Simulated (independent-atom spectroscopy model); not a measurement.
**X-ray fluorescence of Li₄VCrTe₂O₁₂**

Material: Li₄VCrTe₂O₁₂, density 4.729 g/cm³ (from a DFT-relaxed cell). Calculated with the Sherman equation for a thick sample under monochromatic light: primary fluorescence only, ideal detector. Only a fixed set of main lines is modelled (Kα, Kβ; from Sc Lℓ, Lη, Lα, Lβ1-4,6,15, Lγ1-3; from Gd Mα and Mβ, which are rough), and Siegbahn partners within 80 eV are merged at their weighted mean. Lines under 1 keV or 0.3 % are left out.

Conditions: 15 keV photons, incidence 90°, take-off 30° from the surface.

| energy (keV) | assignment | relative intensity | depth (μm) |
| --- | --- | --- | --- |
| 3.335 | Te Lℓ | 2.5 | 3.0 |
| 3.606 | Te Lη | 1.3 | 3.6 |
| 3.768 | Te Lα1,2 | 90.1 | 4.1 |
| 4.029 | Te Lβ1 | 60.7 | 4.8 |
| 4.101 | Te Lβ3,4 | 40.0 | 5.0 |
| 4.173 | Te Lβ6 | 0.92 | 5.2 |
| 4.302 | Te Lβ2,15 | 16.6 | 5.6 |
| 4.572 | Te Lγ1 | 4.9 | 2.8 |
| 4.829 | Te Lγ2,3 | 4.1 | 2.5 |
| 4.950 | V Kα1,2 | 61.0 | 2.3 |
| 5.412 | Cr Kα1,2 | 100.0 | 2.9 |
| 5.427 | V Kβ1,3 | 10.0 | 2.9 |
| 5.947 | Cr Kβ1,3 | 14.3 | 3.2 |

The depth is the 1/e sampling depth of each line in this geometry.

No peak is listed for Li, O: its lines are not excited, lie outside the range or fall under the cut.
